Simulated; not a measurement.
Mg2Ti3O8: ¹⁷O NMR of the central transition

Cell: a computed structure from the Materials Project (it need not be an observed phase), taken as it stands.

Space group P6_3mc (No. 186); a = 5.9551, c = 9.5083 Å, γ = 120.00°.

| site | Wyckoff | site symmetry | x | y | z |
| --- | --- | --- | --- | --- | --- |
| Mg1 | 2b | 3m. | 0.3333 | 0.6667 | 0.5228 |
| Mg3 | 2b | 3m. | 0.3333 | 0.6667 | 0.9180 |
| Ti | 6c | .m. | 0.8369 | 0.1631 | 0.7442 |
| O11 | 6c | .m. | 0.1638 | 0.3276 | 0.6464 |
| O17 | 6c | .m. | 0.4811 | 0.9623 | 0.3662 |
| O21 | 2a | 3m. | 0.0000 | 0.0000 | 0.8510 |
| O23 | 2b | 3m. | 0.6667 | 0.3333 | 0.6313 |

One atom of each set is listed.

Method: Kohn–Sham DFT, PBE, plane waves and PAW, scalar-relativistic, 420 eV cutoff, Γ-centred 5×5×3 k-points, Fermi–Dirac smearing 0.02 eV.

¹⁷O has I = 5/2 and Q = -25.58 mb (Pyykkö 2018); at 18.8 T its Larmor frequency is ν₀ = 108.6 MHz. Only the quadrupole interaction is simulated: positions count from each site's isotropic chemical shift, and J coupling is left out, as are shift anisotropy and dipolar coupling, which fast spinning averages.

Problem. What does the ¹⁷O spectrum (fast magic-angle spinning) show for each site?

Solution. 

```csv
site,first shell,C_Q (MHz),η,P_Q (MHz),δ_QIS (ppm),breadth (kHz)
O11,"2 Ti at 1.93 Å, 1 Mg at 2.11 Å; also 1 Mg at 3.12 Å",1.16,0.48,1.21,-0.743,0.187
O17,"2 Mg at 1.98–2.13 Å, 2 Ti at 2.02 Å",1.92,0.18,1.93,-1.89,0.462
O21,3 Ti at 1.96 Å,0.237,0.00,0.237,-0.0286,0.00666
O23,"1 Mg at 2.03 Å, 3 Ti at 2.06 Å",0.084,0.00,0.084,-0.00356,0.00083
```

δ_QIS = −(ν_Q²/30ν₀²)[I(I+1) − 3/4](1 + η²/3) × 10⁶ ppm with ν_Q = 3|C_Q|/[2I(2I−1)]; it falls as 1/B₀² in ppm, and the breadth as 1/B₀ in kHz.

An axis of threefold or higher order runs through O21 and O23, so V_zz lies along it and η is zero.

The run behind this (26 atoms in its input) took 62 s of wall time on one thread of Arm Neoverse V2. Launch command: `dft run input.yaml --threads 1 --pin off --max-ram 2560MiB --backend cpu --events-out ev --progress --plain --runs-dir out`. The host was shared, so the time is rough. The program was a development build.
